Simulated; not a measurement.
ZnCu2GeS4 in space group I-4 (No. 82; Pearson symbol tI16) under volume change, HSE06 (plane waves, PAW), shape and atoms relaxed at each volume.

```json
[
 {"V (Å³/atom)": "17.225", "E − E(relaxed) (meV/atom)": "…", "P (GPa)": "…", "gap on the k-mesh (eV)": "…"},
 {"V (Å³/atom)": "17.793", "E − E(relaxed) (meV/atom)": "18.1", "P (GPa)": "5.45", "gap on the k-mesh (eV)": "2.23"},
 {"V (Å³/atom)": "18.361", "E − E(relaxed) (meV/atom)": "…", "P (GPa)": "…", "gap on the k-mesh (eV)": "…"},
 {"V (Å³/atom)": "18.929", "E − E(relaxed) (meV/atom)": "0.0", "P (GPa)": "-0.01", "gap on the k-mesh (eV)": "2.00"},
 {"V (Å³/atom)": "19.497", "E − E(relaxed) (meV/atom)": "3.8", "P (GPa)": "-2.09", "gap on the k-mesh (eV)": "1.90"},
 {"V (Å³/atom)": "20.065", "E − E(relaxed) (meV/atom)": "14.4", "P (GPa)": "-3.82", "gap on the k-mesh (eV)": "1.80"},
 {"V (Å³/atom)": "20.632", "E − E(relaxed) (meV/atom)": "30.6", "P (GPa)": "-5.27", "gap on the k-mesh (eV)": "1.72"}
]
```

Q: Fill in the missing entries.

A: 
- 17.225, E − E(relaxed) (meV/atom): 43.5
- 17.225, P (GPa): 8.98
- 17.225, gap on the k-mesh (eV): 2.36
- 18.361, E − E(relaxed) (meV/atom): 4.2
- 18.361, P (GPa): 2.48
- 18.361, gap on the k-mesh (eV): 2.11

Q: What does a third-order Birch–Murnaghan fit give for V₀, B₀ and B′?

A: V₀ = 18.93 Å³/atom, B₀ = 75.6 GPa, B′ = 4.9.

Q: How does the gap respond to pressure near equilibrium?

A: dE_g/d ln V ≈ -3.6 eV, so dE_g/dP = −(dE_g/d ln V)/B₀ ≈ 47 meV/GPa (for the gap sampled on this mesh).

The HSE06 relaxation kept the symmetry of its start. The run is not spin-polarised. Scalar-relativistic: spin–orbit coupling is off unless named, which matters more the heavier the elements.

Potentials: the later of the program's two PAW sets.
